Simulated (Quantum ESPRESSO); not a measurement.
# Electric field gradients in K2NaScF6

```xyz
10
Lattice="0.0000 4.3049 4.3049 4.3049 0.0000 4.3049 4.3049 4.3049 0.0000" Properties=species:S:1:pos:R:3 pbc="T T T"
K      2.1524     2.1524     2.1524
K      6.4573     6.4573     6.4573
Na     4.3049     4.3049     4.3049
Sc     0.0000     0.0000     0.0000
F      4.3049     4.3049     2.0304
F      4.3049     4.3049     6.5793
F      2.0304     4.3049     4.3049
F      6.5793     4.3049     4.3049
F      4.3049     2.0304     4.3049
F      4.3049     6.5793     4.3049
```
The cell comes from the Materials Project (a computed structure). It is K2NaScF6 in Fm-3m; whether this form has been observed was not checked. Stability against distortions was not tested. The run has no spin polarisation.

Principal values are ordered |Vxx| ≤ |Vyy| ≤ |Vzz|, η = (Vxx − Vyy)/Vzz, and C_Q = eQVzz/h is given by its size. Cores are frozen. Against all-electron runs on small test molecules, this scheme's |Vzz| missed by −6 to +4 % (−29 % in KF) on F.

Quadrupole moments taken as inputs (sizes, barn, from the tables of PySCF and pymatgen): ³⁹K 0.0585, ²³Na 0.104, ⁴⁵Sc 0.22.

Task: What do the calculations give at each independent site (field gradients by PBE PAW (JTH datasets; density from pw.x of a modified build of Quantum ESPRESSO, gradients reconstructed from it by a script), 30 Ha, k-mesh 5×5×5 through Γ)?

Result: 
| site | site symmetry | Vzz (a.u.) | η_Q | ∣C_Q∣ (MHz) |
|---|---|---|---|---|
| K (atoms 1, 2) | -43m | 0 | – | 0 (³⁹K) |
| Na (atom 3) | m-3m | 0 | – | 0 (²³Na) |
| Sc (atom 4) | m-3m | 0 | – | 0 (⁴⁵Sc) |
| F (atoms 5, 6, 7, 8, 9, 10) | 4mm | 0.207 | 0.00 | – |
